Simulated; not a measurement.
## Y₂CN₂O₂: Y jump into a vacancy

Computed with DFT PBEsol, scalar-relativistic, plane waves, PAW. The runs took a 420 eV cutoff, a Γ-centred 3×3×2 mesh and Gaussian smearing (0.05 eV). No spin polarisation.

The perfect supercell:

```xyz
21
Lattice="0.0000 -6.3859 0.0000 -5.5304 3.1930 0.0000 0.0000 0.0000 -8.1243" Properties=species:S:1:pos:R:3 pbc="T T T"
Y    -1.8435   -1.0643   -2.6243
Y    -3.6869    2.1286   -2.6243
Y    -5.5304   -1.0643   -2.6243
Y    -5.5304    1.0643   -5.5000
Y    -1.8435    1.0643   -5.5000
Y    -3.6869   -2.1286   -5.5000
C    -3.6869    0.0000    0.0000
C     0.0000    0.0000    0.0000
C    -1.8435   -3.1930    0.0000
N     0.0000    0.0000   -6.8916
N    -1.8435   -3.1930   -6.8916
N    -3.6869    0.0000   -6.8916
N    -1.8435   -3.1930   -1.2327
N    -3.6869    0.0000   -1.2327
N     0.0000    0.0000   -1.2327
O    -1.8435   -1.0643   -4.8988
O    -3.6869    2.1286   -4.8988
O    -5.5304   -1.0643   -4.8988
O    -5.5304    1.0643   -3.2255
O    -1.8435    1.0643   -3.2255
O    -3.6869   -2.1286   -3.2255
```

Atom 1 (Y) is removed, leaving a vacancy of charge -3 (uniform background), and atom 4 jumps 3.58 Å into it. The vacancy and the half-way point are each relaxed at fixed cell, keeping their symmetry. The supercell is small, and one in 6 of its Y atoms is missing.

(1) How high does the half-way point lie?

## Answers

(1) 3.03 eV above the relaxed vacancy, with the jumping atom 0.00 Å off the straight line, where the cell's symmetry pins it, so a bent path, which could be lower, wasn't tried. This is the barrier if that point is a first-order saddle, which wasn't checked.

Cost: 2 runs of about 4.3 core-minutes in all, on Intel Xeon 6975P-C (Granite Rapids) (shared hosts).